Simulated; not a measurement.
**Is this Zr2CdC6 stable against decomposition?**

Theory: DFT PBE, scalar-relativistic, plane waves, PAW. Settings: cutoff 420 eV, Γ-centred meshes spaced at most about 0.3 Å⁻¹, and about 0.25 Å⁻¹ or finer for metals (2π included), Gaussian smearing. No spin polarisation.

Formation energies are uncorrected and refer to the elements' standard structures at the same level.

All energies are static (0 K, no zero-point motion). No dispersion correction is applied, so the spacing and binding between layers, chains or molecules are poorly described (Zr2CdC6 P6/mmm). The reference form of C is held partly by dispersion forces, which this level lacks.

The competitors are the elements and 8 reference phases of this chemical system (from databases or known types: CdC2, Zr10C9, Zr2Cd, Zr3Cd, Zr3Cd2, ZrC, ZrCd, ZrCd3), relaxed at the same level; other known phases may be missing.

The candidate was reached from: BaSb2O6 type (P-31m), changed on relaxing.

```xyz
9
Lattice="5.9040 0.0000 0.0000 -2.9520 5.1130 0.0000 0.0000 0.0000 6.4955" Properties=species:S:1:pos:R:3 pbc="T T T"
Zr    2.9520    1.7043    3.2477
Zr    0.0000    3.4087    3.2477
Cd    0.0000    0.0000    0.0000
C     0.7108    1.2311    3.2477
C     4.4824    0.0000    3.2477
C    -2.2412    3.8818    3.2477
C     1.4216    0.0000    3.2477
C    -0.7108    1.2311    3.2477
C     2.2412    3.8818    3.2477
```

Q: Where does it stand against these competitors?

A: Not stable. Its formation energy is 0.578 eV/atom. The lowest competing mixture at this composition is this:

```csv
phase,space group,source,share of atoms,ΔE_f (eV/atom)
Cd,-,element,0.1111,-0.0060
C,-,element,0.4444,-0.0002
ZrC,Fm-3m (No. 225),textbook type,0.4444,-0.858
```

The lowest database cells of Cd (-0.0060) and C (-0.0002) lie slightly below the reference, hence the non-zero entries.

The mixture lies at -0.382 eV/atom, and the candidate lies 0.96 eV/atom above it. The candidate matches no cell in the subsets of the Crystallography Open Database and the Materials Project at hand. The margin is far too high for a likely synthesis. It holds C–C units of three or more atoms (shortest 1.42 Å).
